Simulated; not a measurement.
Phonons of a relaxed structure of Zr by density-functional perturbation theory (low response-accuracy setting, no LO–TO term) at Γ and zone-boundary points with q components 0 or ½ of the primitive reciprocal vectors. Level of theory: PBEsol (plane waves to 420 eV, PAW, scalar-relativistic). Γ-centred k-mesh 18×18×10, Fermi–Dirac smearing 0.05 eV. The values are rounded to 5 cm⁻¹; in metals and narrow-gap cells they move by 10 % and more with mesh and smearing.

```yaml
crystal:
  lattice:
    - [3.18460, 0.00000, 0.00000]
    - [-1.59230, 2.75795, 0.00000]
    - [0.00000, 0.00000, 5.11711]
  atoms:
    - { symbol: Zr, position: [0.66667, 0.33333, 0.75000] }
    - { symbol: Zr, position: [0.33333, 0.66667, 0.25000] }
```

Space group P6₃/mmc (No. 194), hcp (Mg type).

| q | wavenumbers (cm⁻¹; i marks imaginary) |
|---|---|
| Γ | 0 (×3), 65 (×2), 160 |
| M (½, 0, 0) | 70, 75, 150, 160, 180 (×2) |
| A (0, 0, ½) | 45 (×4), 135 (×2) |
| L (½, 0, ½) | 120 (×2), 125 (×2), 190 (×2) |

No instability shows at these points (nothing beyond 15i cm⁻¹, the threshold used here). Other wavevectors were not sampled, so this does not prove stability.

No spin polarisation in the result.
